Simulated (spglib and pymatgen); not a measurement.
Film: BeF2, P3₁21 (No. 152), a = b = 4.6673 Å, c = 5.1828 Å, α = β = 90.00°, γ = 120.00°.

Substrate: CaF2, Fm-3m (No. 225), a = b = c = 5.5160 Å, α = β = γ = 90.00°; face (001).

Find a small coincidence cell for low-index faces of BeF2 on CaF2 (001), and its misfit.

This is not unique; one that fits is lattice matching after Zur and McGill, cells up to 250 Å², about 3 % in length and 1 % in angle, strain as put on the film; geometry alone, chemistry at the interface ignored.

```
film face  film meshes  substrate meshes  area (Å²)  side 1 (Å)  side 2 (Å)  angle (°)  strain 1 (%)  strain 2 (%)
---------  -----------  ----------------  ---------  ----------  ----------  ---------  ------------  ------------
(001)             none                 –          –           –           –          –             –             –
(100)                9                14      213.0       11.03       19.50       81.9          -3.0          +0.7
(110)             none                 –          –           –           –          –             –             –
(012)             none                 –          –           –           –          –             –             –
```

CaF2: Coordinates from mp-2741 of the Materials Project (computed, not measured).

Coordinates from mp-15951 of the Materials Project (computed, not measured). Analysis: spglib and pymatgen, 0.01 Å.
